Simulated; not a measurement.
A starting guess for Li₃In₂:

```yaml
crystal:
  lattice:
    - [2.37400, 1.37063, 4.91333]
    - [-2.37400, 1.37063, 4.91333]
    - [0.00000, -2.74126, 4.91333]
  atoms:
    - { symbol: Li, position: [0.00000, 0.00000, 0.00000] }
    - { symbol: Li, position: [0.39900, 0.39900, 0.39900] }
    - { symbol: Li, position: [0.60100, 0.60100, 0.60100] }
    - { symbol: In, position: [0.79460, 0.79460, 0.79460] }
    - { symbol: In, position: [0.20540, 0.20540, 0.20540] }
```

Q: What pressure and largest force component does r²SCAN in a plane-wave PAW code find here?

A: -0.4 GPa and 0.19 eV/Å.

Q: Cell and atoms are relaxed under the start's symmetry. What changes?

A: The volume shrinks by 1.3 % and the energy changes by -3 meV/atom; space group R-3m. Structure at the end of this first relaxation, on a coarse k-mesh:
```yaml
crystal:
  lattice:
    - [2.36777, 1.36703, 4.87558]
    - [-2.36777, 1.36703, 4.87558]
    - [0.00000, -2.73407, 4.87558]
  atoms:
    - { symbol: Li, position: [0.00000, 0.00000, 0.00000] }
    - { symbol: Li, position: [0.40374, 0.40374, 0.40374] }
    - { symbol: Li, position: [0.59626, 0.59626, 0.59626] }
    - { symbol: In, position: [0.79374, 0.79374, 0.79374] }
    - { symbol: In, position: [0.20626, 0.20626, 0.20626] }
```

The workflow started from an entry of the Crystallography Open Database (COD). Whether it is the stable phase at ambient conditions was not checked. The r²SCAN relaxation kept the symmetry of its start; whether a distortion lowers the energy is not shown.

Potentials: the later of the program's two PAW sets.
